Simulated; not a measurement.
NaBi:
```
CELL_PARAMETERS angstrom
      3.42224     0.00000     0.00000
      0.00000     3.42224     0.00000
      0.00000     0.00000     4.95754
ATOMIC_POSITIONS crystal
  Na 0.50000 0.50000 0.50000
  Bi 0.00000 0.00000 0.00000
```

Relaxed with PBE. Special points in fractions of this cell's reciprocal vectors: Γ (0.000, 0.000, 0.000); X (0.000, 0.500, 0.000); M (0.500, 0.500, 0.000); Z (0.000, 0.000, 0.500); R (0.000, 0.500, 0.500); A (0.500, 0.500, 0.500).

Task: List the band energies nearest the Fermi level at these points for plane-wave PAW PBE with spin–orbit coupling.

Result: In eV from the Fermi level; about four levels below and three above (degenerate sets whole), none deeper than 8.9 eV; points with the same levels are listed once.

```tsv
k	below	above
Γ	-2.38 -2.38	0.18 0.18 1.97 1.97
X	-4.46 -4.46 -0.59 -0.59	2.76 2.76 3.99 3.99
M	-3.40 -3.40 -2.03 -2.03	1.43 1.43 2.38 2.38
Z	-4.34 -4.34	1.77 1.77 3.84 3.84
R	-4.18 -4.18 -2.10 -2.10	1.17 1.17 4.33 4.33
A	-1.78 -1.78 -0.08 -0.08	3.00 3.00 3.38 3.38
```

Space group P4/mmm (L1₀ or tetragonal B2). The first step of the workflow began from a Materials Project structure, measured or hypothetical; the Crystallography Open Database copy checked does not list it. With Na and Bi taken as one species the cell has the higher symmetry Fm-3m, so it may be an ordered model of a mixed-site phase. Whether it is the stable phase at ambient conditions was not checked. Symmetry was held in the PBE relaxation; of distortions, only those at the zone centre were tested.

Potentials: the later of the program's two PAW sets.
